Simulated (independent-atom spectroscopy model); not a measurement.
## X-ray fluorescence of ThFe₄P₂

Material: ThFe₄P₂, density 9.065 g/cm³ (from a DFT-relaxed cell). Calculated with the Sherman equation for a thick sample under monochromatic light: primary fluorescence only, ideal detector. Only a fixed set of main lines is modelled (Kα, Kβ; from Sc Lℓ, Lη, Lα, Lβ1-4,6,15, Lγ1-3; from Gd Mα and Mβ, which are rough), and Siegbahn partners within 80 eV are merged at their weighted mean. Lines under 1 keV or 0.3 % are left out.

Conditions: 12 keV photons, incidence 30°, take-off 60° from the surface.

```csv
energy (keV),assignment,relative intensity,depth (μm)
2.010,"P Kα1,2",0.34,0.57
2.996,"Th Mα1,2",3.7,1.1
3.147,Th Mβ,2.7,1.2
6.400,"Fe Kα1,2",100.0,2.2
7.058,"Fe Kβ1,3",15.5,2.5
```

The depth is the 1/e sampling depth of each line in this geometry.
